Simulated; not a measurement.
A crystal of composition AgCNO at more than one level of theory

Plane-wave PAW calculations, scalar-relativistic unless spin-orbit coupling is named; Γ-centred meshes, relaxations with the symmetry kept. Pressure is positive in compression. No spin polarisation at the first level.

Cutoff 420 eV; k points 6×4×4 on the computed 8-atom cell (Γ-centred); Gaussian smearing, width 0.02 eV; no spin polarisation.

Structure relaxed with PBE+D3(BJ):

```cif
data_structure
_symmetry_space_group_name_H-M 'P2_1/m'
_symmetry_Int_Tables_number 11
_cell_length_a 3.3661
_cell_length_b 6.3453
_cell_length_c 5.7311
_cell_angle_alpha 90.000
_cell_angle_beta 90.175
_cell_angle_gamma 90.000
_cell_volume 122.41
loop_
_atom_site_label
_atom_site_type_symbol
_atom_site_symmetry_multiplicity
_atom_site_Wyckoff_symbol
_atom_site_fract_x
_atom_site_fract_y
_atom_site_fract_z
_atom_site_occupancy
Ag1 Ag 2 a 0.00000 0.00000 0.00000 1
C1 C 2 e 0.29756 0.75000 0.58586 1
N1 N 2 e 0.16396 0.75000 0.78153 1
O1 O 2 e 0.43226 0.75000 0.39401 1
```

**Question.** What changes with HSE06 (same cell)?

**Answer.**
```tsv
level	cell	cutoff (eV)	k mesh	primitive cell	V (Å³/atom)	P (GPa; residual where relaxed)	gap on mesh (eV)
PBE+D3(BJ)	relaxed	420	6×4×4	a = 3.37 Å, b = 6.35 Å, c = 5.73 Å, α = 90.00°, β = 90.17°, γ = 90.00°	15.3	-0.01	3.10
HSE06	same cell	420	6×4×4	a = 3.37 Å, b = 6.35 Å, c = 5.73 Å, α = 90.00°, β = 90.17°, γ = 90.00°	15.3	-1.00	4.44
```

Cost: 2 runs of about 7 core-minutes in all, on Arm Neoverse V1 (shared hosts).